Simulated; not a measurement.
Ag: cubic, a = 6.2163 Å, b = 6.2163 Å, c = 6.2163 Å, α = 90.00°, β = 90.00°, γ = 90.00°.

Q: Compute d for (-2 0 3) and (0 3 -2) and their interplanar angle.

A: d(-2 0 3) = 1.724 Å, d(0 3 -2) = 1.724 Å, angle between normals 117.5°; both lie in the zone [-9 -4 -6].

Q: Give the spacings of the planes (3 -1 -2) and (-1 1 0) and the angle between them.

A: d(3 -1 -2) = 1.661 Å, d(-1 1 0) = 4.396 Å, angle between normals 139.1°; both lie in the zone [111].

Q: Compute d for (1 -1 0) and (332) and their interplanar angle.

A: d(1 -1 0) = 4.396 Å, d(332) = 1.325 Å, angle between normals 90.0°; both lie in the zone [-1 -1 3].

Cell and atoms are relaxed ones (PBE, not spin-polarised, no dispersion term). These elements were put into this structure type; it need not be a real phase. By spglib and pymatgen, symprec 0.01 Å.
